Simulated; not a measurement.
Ba (bcc, W type)

```yaml
crystal:
  lattice:
    - [-5.02120, 5.02120, 5.02120]
    - [2.51060, -2.51060, 2.51060]
    - [2.51060, 2.51060, -2.51060]
  atoms:
    - { symbol: Ba, position: [0.00000, 0.00000, 0.00000] }
    - { symbol: Ba, position: [0.50000, 0.00000, 0.00000] }
```

In each cell atom 2 (Ba, nearest neighbour Ba at 4.348 Å; its periodic images, 4.3 Å or more away, move with it) moves by s·(0.000, 0.000, 1.000) (along Cartesian z), the rest being held.

Level of theory: PBE (plane waves to 420 eV, PAW, scalar-relativistic). k mesh 11×11×11 (Γ-centred), Fermi-Dirac smearing 0.05 eV. Energies are smeared free energies. With partly filled bands, energies and forces of such displacements shift with the k mesh and the smearing. Ba was relaxed with its symmetry unable to fall. The relaxation of Ba began in Cmcm and ended in this group. ΔE is measured from the undisplaced structure. The last digit holds for this mesh only.

| s (Å) | ΔE (meV/cell) |
|---|---|
| -0.870 | 292.2 |
| -0.696 | 187.9 |
| -0.522 | 105.8 |
| -0.348 | 46.9 |
| -0.174 | withheld |
| 0.000 | 0.0 |
| 0.174 | withheld |
| 0.348 | 46.9 |
| 0.522 | 105.8 |
| 0.696 | 187.9 |
| 0.870 | 292.2 |

Problem. Fit an even polynomial form (powers 2, 4, 6) to the given rows and predict ΔE at s = 0.174.

Solution. Least squares on the 9 given rows: ΔE = (386.8)·s² + (8.286)·s⁴ + (-12.23)·s⁶, in meV/cell with s in Å; root-mean-square residual 0.03 meV/cell. At 0.174 the fit gives 11.7 meV/cell; the calculation gives 11.7 meV/cell, the same to the digits shown. The quadratic term alone would give 11.7 meV/cell.

(A displaced cell: forces are minus the slopes of the energy, force constants its curvatures, and phonons follow from these.)
